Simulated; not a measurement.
Si in space group Ia-3 (No. 206; Si on 16c) is relaxed with PBE (plane waves, PAW). What lattice parameters of the conventional cell result?

a = 6.660 Å.

Give the free coordinates with the occupied sites.

In one choice of origin and axes:

| atom | site | symmetry | x | y | z |
|---|---|---|---|---|---|
| Si | 16c | .3. | 0.1013 | 0.1013 | 0.1013 |

Is it a metal or does it have a gap at this level?

No gap at this level.

The workflow started from an entry of the Crystallography Open Database (COD), which files this formula under 3 space groups. It is not the phase usual at ambient conditions (space group No. 227). The cell was relaxed with PBE under the symmetry of its start; whether a distortion lowers the energy is not shown.

Potentials: the earlier of the program's two PAW sets.
